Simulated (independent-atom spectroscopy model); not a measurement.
X-ray reflectivity of Sc / SiC

Simulated: specular X-ray reflectivity by Parratt recursion with Névot-Croce roughness and Henke factors; no beam divergence or background; θ is the grazing angle of incidence, not 2θ. Photon energy 8047.8 eV; layers from the top.

```tsv
layer	density (g/cm³)	thickness (nm)	roughness of its top (nm)
Sc	2.8	9.8	0.45
SiC	3.21	substrate	0.11
```

(θ (°), log₁₀ R): (0.100, -0.03), (0.150, -0.05), (0.200, -0.08), (0.250, -0.19), (0.300, -1.66), (0.350, -1.84), (0.400, -1.90), (0.450, -2.04), (0.500, -2.24), (0.550, -2.50), (0.600, -2.81), (0.650, -3.14), (0.700, -3.37), (0.750, -3.40), (0.800, -3.36), (0.850, -3.36), (0.900, -3.43), (0.950, -3.56), (1.000, -3.77), (1.050, -4.04), (1.100, -4.32), (1.150, -4.43), (1.200, -4.36), (1.250, -4.27), (1.300, -4.25), (1.350, -4.29), (1.400, -4.42), (1.450, -4.63), (1.500, -4.92), (1.550, -5.23), (1.600, -5.30), (1.650, -5.14), (1.700, -5.00), (1.750, -4.95), (1.800, -4.99), (1.850, -5.12), (1.900, -5.34), (1.950, -5.70), (2.000, -6.14), (2.050, -6.15), (2.100, -5.84), (2.150, -5.64), (2.200, -5.57), (2.250, -5.60), (2.300, -5.74), (2.350, -5.99), (2.400, -6.43), (2.450, -7.24), (2.500, -7.04), (2.550, -6.48), (2.600, -6.22), (2.650, -6.13), (2.700, -6.16), (2.750, -6.29), (2.800, -6.56), (2.850, -7.04), (2.900, -8.21), (2.950, -7.63), (3.000, -6.99), (3.050, -6.73)

The reflectivity stays below one half from 0.3° on. Away from its ends the grid shows 6 minima deeper than 0.02 in log₁₀ R, and log₁₀ R is -6.7 at 3.05°.
